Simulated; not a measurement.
## AcSe (NiAs-type structure)

Level of theory: DFT, LDA, scalar-relativistic, no spin polarisation; plane waves to 600 eV with PAW datasets, Γ-centred 10×10×4 mesh, 0.05 eV Gaussian smearing; PAW files: the program's generated set soft_2.

```
Ac Se
1.0
     4.20281    0.00000    0.00000
    -2.10140    3.63974    0.00000
     0.00000    0.00000    7.92164
Ac Se
2 2
Direct
  0.00000 0.00000 0.00000
  0.00000 0.00000 0.50000
  0.33333 0.66667 0.25000
  0.66667 0.33333 0.75000
```

This is a trial structure made by placing the elements on a prototype's sites, so it needn't be the stable form.

The run above is the reference. The same cell was run again with other input settings; several of them aren't fit for production, so the rows show the settings' effect and aren't properties of the material.

| keys changed | outcome | ΔE (meV/atom) | P (GPa) | gap on the mesh (eV) | cell moment (μB) | largest force component (eV/Å) | SCF iterations | rough core-seconds | new warnings |
| --- | --- | --- | --- | --- | --- | --- | --- | --- | --- |
| none (reference) | converged | 0.0 | 0.0 | metal | – | 0.000 | – | – | – |

ΔE is the energy with the smearing extrapolated to zero. It is left out where the change alters the Hamiltonian or the spin treatment. The varied runs start from atomic densities (corrected by the program's trained start where that serves), with the default search for lower states unless a row changes it.

Q: What happens with these changes: scf.occupations.method: "gaussian" → "fermi_dirac"; scf.occupations.width: 0.05 → 0.005; basis.ecutwfc: 600 → "29.4 Ry"?

A: outcome converged, ΔE (meV/atom) 35.3, P (GPa) 0.0, gap on the mesh (eV) metal, largest force component (eV/Å) 0.000, SCF iterations 8, rough core-seconds 40, new warnings cutoff below recommended.

Q: What happens with these changes: kpoints.mp_grid.grid: [10, 10, 4] → [7, 7, 3]; hamiltonian.hubbard: {"sites": [{"species": "Ac", "l": "f", "u_eff": 8.0}], "double_counting": "fll"}?

A: outcome converged, P (GPa) 4.8, gap on the mesh (eV) metal, largest force component (eV/Å) 0.000, SCF iterations 8, rough core-seconds 30, new warnings filled band counts differ across k points.

Of the reference: No spin–orbit coupling, a notable omission for heavy elements.
